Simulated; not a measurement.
Input file for the program:

Input:
```yaml
crystal:
  lattice:
    - [2.6904996325, 0.0, 0.0]
    - [-1.3452498162, 2.3300410306, 0.0]
    - [0.0, 0.0, 4.2510125102]
  atoms:
    - { symbol: Ru, position: [0.6666666667, 0.3333333333, 0.75] }
    - { symbol: Ru, position: [0.3333333333, 0.6666666667, 0.25] }
kpoints:
  mp_grid: { grid: [17, 17, 10] }
hamiltonian:
  xc: pbesol
  pseudopotentials: { paw: { folder: ./paw }, kind: paw }
scf:
  occupations: { method: fermi_dirac, width: 0.1 }
phonons:
  method: dfpt
  response_accuracy: low
  eigenvectors: true
  rigid_motions: translations
```

Output (shortened):

```
Pseudopotential: Ru, paw, valence charge 16
Functional definition: PBEsol
Crystal: 2 atoms, lattice volume = 26.649 Å³
Basis set: ecut = 420 eV, 537 PW (Γ), exchange–correlation on 36×36×60 points (8 copies of the dense FFT grid, shifted against one another)
Bands: 20, of which v1, the nominal top of the filled ones, is band 16 counted from 1 (15 counted from 0)
Symmetry: 24 space group operations
k-points: 486 of 2890 (irreducible under 4 space group operations, time reversal used)
SCF iter   1: F=—  HF=-11634.582120 eV  |F-HF|=—  |Δ(HF+E_count)|=         —  Δρ=1.31e-1  dr2=4.35e0  ethr=3.10e-3  ⟨swp⟩=5.0  Hψ=86310  notcnv=0  defer=53
automatic band count: the SCF goes on with 24 bands, as 20 were too few: the levels above may hold too much charge
preconditioner: auto → none
SCF iter   2: F=—  HF=-11633.588879 eV  |F-HF|=—  |Δ(HF+E_count)|=   9.93e-1  Δρ=7.49e-2  dr2=1.42e0  ethr=3.10e-3  ⟨swp⟩=2.8  Hψ=23574  notcnv=0  defer=496
SCF iter   3: F=—  HF=-11633.117896 eV  |F-HF|=—  |Δ(HF+E_count)|=   4.71e-1  Δρ=4.05e-3  dr2=2.09e-3  ethr=3.10e-3  ⟨swp⟩=2.1  Hψ=18416  notcnv=0  defer=496
SCF iter   4: F=—  HF=-11633.119272 eV  |F-HF|=—  |Δ(HF+E_count)|=   1.38e-3  Δρ=3.61e-4  dr2=2.00e-5  ethr=6.52e-6  ⟨swp⟩=2.4  Hψ=23411  notcnv=0  defer=486
SCF iter   5: F=—  HF=-11633.119277 eV  |F-HF|=—  |Δ(HF+E_count)|=   4.26e-6  Δρ=5.34e-5  dr2=5.03e-7  ethr=6.25e-8  ⟨swp⟩=2.6  Hψ=18093  notcnv=0  defer=486
SCF iter   6: F=—  HF=-11633.119276 eV  |F-HF|=—  |Δ(HF+E_count)|=   8.01e-7  Δρ=1.59e-5  dr2=3.54e-8  ethr=1.57e-9  ⟨swp⟩=2.2  Hψ=17415  notcnv=0  defer=486
SCF iter   7: F=—  HF=-11633.119276 eV  |F-HF|=—  |Δ(HF+E_count)|=   1.55e-8  Δρ=1.32e-6  dr2=3.43e-10  ethr=1.11e-10  ⟨swp⟩=2.2  Hψ=18892  notcnv=0  defer=486
SCF iter   8: F=-11633.119276 eV  HF=-11633.119276 eV  |F-HF|=3.64e-12  |Δ(HF+E_count)|=  3.27e-11  Δρ=7.84e-8  dr2=1.27e-12  ethr=1.00e-12  ⟨swp⟩=10.0  Hψ=55425  notcnv=0
SCF 1 converged in 8 iterations: F = -11633.119276 eV  dr2 = 1.27e-12
DFPT response loops at Γ: preconditioner auto → Kerker (q_TF=auto, 2.813 Å⁻¹) (partly filled bands, converged f_vac=0.000) …
SCF converged after 8 iterations
Free energy (F): -11633.119276 eV
Harris-Foulkes:  -11633.119276 eV  (|F-HF|=3.64e-12)
Internal energy: -11633.063287 eV  (E = F + TS)
E sigma→0 (E₀):  -11633.091281 eV
Entropy (-TS):   -0.055989 eV (-27.994 meV/atom)
Fermi energy:    23.731974 eV
--- Per-component energies (eV) ---
  E_band       = -100.988704
  E_kinetic    = 921.600987
  E_local      = -2501.366425  (includes V_loc(G=0)·N_el)
  E_nonlocal   = 828.448058
  E_hartree    = 826.809362
  E_xc         = -338.982079
  E_vxc        = -430.089863  (∫ρ·V_xc dr)
  E_paw        = -6879.964114  (= ΣΔE_a)
  E_vpaw       = -573.201426  (= ΣTr[D̂ρ^β])
  E_aug_tail   = 0.001173  (compensation charges beyond the density's cutoff)
  E_ewald      = -4490.116843
  E_core_change = 0.506593  (= ΣΔE_core)
  E_smearing   = -0.055989  (= −TS)
  E_closure    = 0.000000  (closes the sum)
  Σ components = -11633.119276   (vs F -11633.119276, Δ=0.00e0)
  [band-id]    e_kinetic+e_local+e_nonlocal+2·e_hartree+e_vxc+e_vpaw+e_augmentation_tail = -100.988771   (vs E_band -100.988704, Δ=-6.78e-5)
--- Band table (eV; the first three rows and the last of 486) ---
  k-point 0: bands = ["-49.3886", "-49.1637", "-19.9308", "-18.9318", "-18.9318", "-18.7489", "-18.7489", "-18.7004", "15.5486", "17.3257", "21.0302", "21.0302", "21.2315", "21.7418", "21.7418", "22.2754", "22.2754", "24.9475", "24.9475", "24.9888", …
  k-point 1: bands = ["-49.3832", "-49.1693", "-19.9021", "-18.9273", "-18.9273", "-18.7535", "-18.7535", "-18.7320", "15.6636", "17.3650", "20.9583", "20.9583", "21.1729", "21.6719", "21.6719", "22.4392", "22.4392", "24.6084", "24.9561", "24.9561", …
  k-point 2: bands = ["-49.3675", "-49.1856", "-19.8184", "-18.9145", "-18.9145", "-18.8235", "-18.7666", "-18.7666", "15.9948", "17.4705", "20.8323", "20.8323", "21.0170", "21.4901", "21.4901", "22.8318", "22.8318", "23.6778", "24.9499", "24.9499", …
  k-point 485: bands = ["-49.1674", "-49.1674", "-19.6825", "-19.6825", "-19.2131", "-19.2131", "-18.9307", "-18.9307", "18.3360", "18.3360", "19.9901", "19.9901", "20.8806", "20.8806", "22.2249", "22.2249", "25.4793", "25.4793", "28.1998", "28.1998", …
--- Phonons (Γ-DFPT): 2 representative perturbations + reference, on 486 of 2890 k-points (Σ response iterations 4) ---
  ASR residual: 1.688e-3 → 0.000e0 eV/Å²; symmetrization residual: 9.221e-10 eV/Å²
  ASR residual per site (eV/Å²): 1.69e-3 1.69e-3
  Γ frequencies (cm⁻¹): 0.00 0.00 0.00 200.31 200.31 263.22
  non-analytic LO–TO correction: not included (Born effective charges unavailable; polar crystals: no LO–TO splitting at Γ)
```

Cost: roughly 50 core-seconds on shared cores.

Space group P6_3/mmc (hcp (Mg type)). The cell was relaxed with PBEsol under the symmetry of its start; of distortions, only those at the zone centre were tested. No spin polarisation was allowed. As this level gives no gap, phonon frequencies hold no LO–TO term and depend on the k-mesh and smearing (Fermi–Dirac, 0.1 eV here). Scalar-relativistic: spin–orbit coupling is off unless named, which matters more the heavier the elements.

Potentials: the earlier of the program's two PAW sets. The files were generated under PBE; for other functionals the program regenerates the frozen cores, and for LDA and PBEsol the local potential too.

The program is a plane-wave DFT code.
